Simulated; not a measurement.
## From formation energies to a reaction energy: MoW2

Level of theory: DFT PBE, scalar-relativistic, plane waves, PAW. Settings: cutoff 420 eV, Γ-centred meshes spaced at most about 0.3 Å⁻¹, and about 0.25 Å⁻¹ or finer for metals (2π included), Gaussian smearing. No spin polarisation.

Energies over the elements count from the elements' standard structures at the same level, with no fitted energy shifts.

All energies are static (0 K, no zero-point motion). These runs have no spin–orbit coupling, which can matter for W.

A trial structure of MoW2 (reached from: Te2W type (P6_3/mmc); relaxed: space group P6_3/mmc (No. 194), a = 2.769 Å, c = 14.811 Å) has a formation energy of 0.482 eV/atom. At its composition the lowest mixture among the elements and 1 reference phase computed alike (others may be missing) consists of these:

```csv
phase,source,ΔE_f (eV/atom)
W (solid),element,0.000
MoW (Cmmm),Materials Project,-0.002
```

Question: Write the balanced decomposition and find its energy per atom, per formula unit and per mole of formula units.

Answer: Balancing Mo and W gives MoW2 → W + MoW. The left side holds 3 atoms, and the products take 1/3 (W) and 2/3 (MoW) of them. The mixture therefore lies at 1/3 × (0.000) + 2/3 × (-0.002) = -0.001 eV/atom. The reaction energy is -0.001 − (0.482) = -0.483 eV/atom. Times 3 atoms that is -1.449 eV per MoW2, and times 96.485 it is -140 kJ per mole of MoW2. Decomposition is downhill, so the trial structure is unstable against this mixture.
